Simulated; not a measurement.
According to PBE (plane waves, PAW), Te$_{2}$W in the hexagonal phase (P6_3/mmc; Te on 4f, W on 2c) relaxes to a = 3.559 Å, c = 15.422 Å. Te has 3 nearest neighbours from 2.74 Å (trigonal pyramidal); W has 6 nearest neighbours from 2.74 Å (trigonal prismatic). Against the elements it lies at -0.070 eV/atom, with no fitted shifts.

It is gapped at this level: 1.00 eV (smallest direct gap 1.01 eV). The valence maximum lies at K and the conduction minimum on the K–Γ line, 43 % of the way from K (6 equivalent valleys). Electrons at the band edge weigh 0.37, 0.59, 0.67 mₑ (principal values). The hole mass is 0.40, 0.40, 2.0 mₑ (principal values).

The workflow started from a Materials Project entry (that database holds measured and hypothetical structures alike); the Crystallography Open Database copy checked does not list it. COD files the formula under space group No. 31, so this cell is another polymorph or a model. Whether it is the stable phase at ambient conditions was not checked. Symmetry was held in the PBE relaxation; whether a distortion lowers the energy is not shown. No spin polarisation was allowed. A crystal of weakly bound layers computed without a dispersion correction: the cell and the soft elastic constants depend strongly on that. The references are the lowest solids computed at this level, not always the standard phases. Scalar-relativistic: spin–orbit coupling is off unless named, which matters more the heavier the elements.

Potentials: the later of the program's two PAW sets.
